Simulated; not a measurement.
ZnO:
```xyz
4
Lattice="2.9769 0.0000 0.0000 -1.4884 2.5781 0.0000 0.0000 0.0000 5.1255" Properties=species:S:1:pos:R:3 pbc="T T T"
Zn     0.0000     0.0000     0.0000
Zn     0.0000     0.0000     2.5628
O      0.0000     1.7187     1.2814
O      1.4884     0.8594     3.8442
```

Relaxed with r²SCAN.

Question: Give charges and volumes of the independent atoms from Bader basins, plane-wave PAW r²SCAN.

Answer: 

```json
[
 {"atom": "Zn1", "Bader charge (e)": "+1.31", "Bader volume (Å³)": "8.5"},
 {"atom": "O3", "Bader charge (e)": "-1.31", "Bader volume (Å³)": "11.2"}
]
```

Space group P6_3/mmc (NiAs type). The start of the workflow was typed in or built on a structure type; the Crystallography Open Database copy checked does not list it. It is not the phase usual at ambient conditions (space group No. 186). The r²SCAN relaxation kept the symmetry of its start; its stability against distortions is not shown here.

Potentials: the later of the program's two PAW sets.
